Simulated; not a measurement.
## Two-dimensional MoAs4Ge2, first-principles data

MoAs$_{4}$Ge$_{2}$:
```yaml
crystal:
  lattice:
    - [3.68825, 0.00000, 0.00000]
    - [-1.84413, 3.19412, 0.00000]
    - [0.00000, 0.00000, 47.00000]
  atoms:
    - { symbol: As, position: [0.33333, 0.66667, 0.39172] }
    - { symbol: Ge, position: [0.66667, 0.33333, 0.41677] }
    - { symbol: As, position: [0.66667, 0.33333, 0.46881] }
    - { symbol: Mo, position: [0.00000, 0.00000, 0.50000] }
    - { symbol: As, position: [0.66667, 0.33333, 0.53119] }
    - { symbol: Ge, position: [0.66667, 0.33333, 0.58323] }
    - { symbol: As, position: [0.33333, 0.66667, 0.60828] }
```
Free-standing layer in the xy plane with vacuum along z and no interaction between images.

Method: the unnamed program at the PBE level (PAW). Lattice and atoms are relaxed at this level; other levels are named.

**Structure**

In-plane lattice: a = 3.688 Å
Distance between the outermost nuclei: 10.18 Å

**Electronic structure**

* **Band gap**: 0.46 eV (indirect)
* **Valence-band maximum**: near Γ; the highest sampled point is on the Γ–M line, 8 % of the way from Γ, but it is a shallow saddle, so the true maximum lies slightly off this line
* **Conduction-band minimum**: at K
* **Ionisation potential (Kohn–Sham)**: 4.96 eV
* **Electron affinity (Kohn–Sham)**: 4.50 eV
* **Electron effective mass, in the valley at K**: 0.67 mₑ
* **Electron effective mass with spin–orbit coupling, in the valley at K**: 0.54 mₑ
* **Hole effective mass with spin–orbit coupling, in the valley on the K–Γ line, 93 % of the way from K**: 1.1 along x, 1.7 along y (mₑ)
* **Gap with spin–orbit coupling**: 0.42 eV

Space group P-6m2 (MA2Z4 (prismatic core, outer Z over the empty site)-type). The layer was typed in or built on a layer type; whether it exists free-standing was not checked. Symmetry was held in the PBE relaxation; its stability against distortions is not shown here. No spin polarisation was allowed. Scalar-relativistic: spin–orbit coupling is off unless named, which matters more the heavier the elements.

Potentials: the later of the program's two PAW sets.
